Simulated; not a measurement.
**Question.** SiS$_{2}$ in space group I-42d (No. 122; Si on 4a, S on 8d) is relaxed with DFT-PBE with PAW potentials. What lattice parameters of the conventional cell result?

**Answer.** a = 5.652 Å, c = 8.716 Å.

**Question.** Give the free coordinates with the occupied sites.

**Answer.** In one choice of origin and axes:

| atom | site | symmetry | x | y | z |
|---|---|---|---|---|---|
| Si | 4a | -4.. | 0.0000 | 0.0000 | 0.0000 |
| S | 8d | .2. | 0.2500 | 0.2864 | 0.3750 |

**Question.** Is it a metal or does it have a gap at this level?

**Answer.** A gap of 3.26 eV, indirect.

The first step of the workflow began from a Materials Project structure, measured or hypothetical; the Crystallography Open Database files this formula in space group No. 122, but the cells were not matched. Whether it is the stable phase at ambient conditions was not checked. Symmetry was held in the PBE relaxation; whether a distortion lowers the energy is not shown.

Potentials: the later of the program's two PAW sets.
